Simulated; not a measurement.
SiB$_{2}$Mo$_{2}$:
```yaml
crystal:
  lattice:
    - [1.52736, -5.52813, 0.00000]
    - [1.52736, 5.52813, 0.00000]
    - [0.00000, 0.00000, 3.13468]
  atoms:
    - { symbol: Si, position: [0.00000, 0.00000, 0.00000] }
    - { symbol: Mo, position: [0.36340, 0.63660, 0.50000] }
    - { symbol: Mo, position: [0.63660, 0.36340, 0.50000] }
    - { symbol: B, position: [0.20629, 0.79371, 0.00000] }
    - { symbol: B, position: [0.79371, 0.20629, 0.00000] }
```

Relaxed with r²SCAN. Special points in fractions of this cell's reciprocal vectors: Γ (0.000, 0.000, 0.000); Y (-0.500, 0.500, 0.000); C0 (-0.269, 0.731, 0.000); Σ0 (0.269, 0.269, 0.000); Z (0.000, 0.000, 0.500); A0 (0.269, 0.269, 0.500); E0 (-0.269, 0.731, 0.500); T (-0.500, 0.500, 0.500); S (0.000, 0.500, 0.000); R (0.000, 0.500, 0.500).

Task: List the band energies nearest the Fermi level at these points for plane-wave PAW r²SCAN.

Result: In eV from the Fermi level; about four levels below and three above (degenerate sets whole), none deeper than 8.9 eV; points with the same levels are listed once.

```json
[
 {"k": "Γ", "below": "-4.12 -4.05 -0.82 -0.07", "above": "0.27 0.63 0.84"},
 {"k": "Y", "below": "-4.39 -3.73 -1.70 -0.76", "above": "0.07 0.88 1.68"},
 {"k": "C0", "below": "-4.28 -4.20 -3.86 -0.80", "above": "0.06 0.08 1.34"},
 {"k": "Z", "below": "-2.64 -2.20 -1.88 -0.65", "above": "0.43 1.51 1.65"},
 {"k": "A0", "below": "-5.30 -4.44 -0.78 -0.31", "above": "0.07 0.30 2.37"},
 {"k": "T", "below": "-4.19 -2.01 -1.57 -1.47", "above": "1.63 2.06 2.33"},
 {"k": "S", "below": "-4.25 -3.73 -0.75 -0.08", "above": "0.26 0.97 2.20"},
 {"k": "R", "below": "-5.39 -4.39 -0.88 -0.37", "above": "0.16 0.43 2.40"}
]
```

Space group Cmmm. The start of the workflow was typed in or built on a structure type; neither database checked (COD, Materials Project) lists it. Whether it is the stable phase at ambient conditions was not checked. The cell was relaxed with r²SCAN under the symmetry of its start; whether a distortion lowers the energy is not shown. No spin polarisation was allowed. Scalar-relativistic: spin–orbit coupling is off unless named, which matters more the heavier the elements.

Potentials: the earlier of the program's two PAW sets. The files were generated under PBE; for other functionals the program regenerates the frozen cores, and for LDA and PBEsol the local potential too.
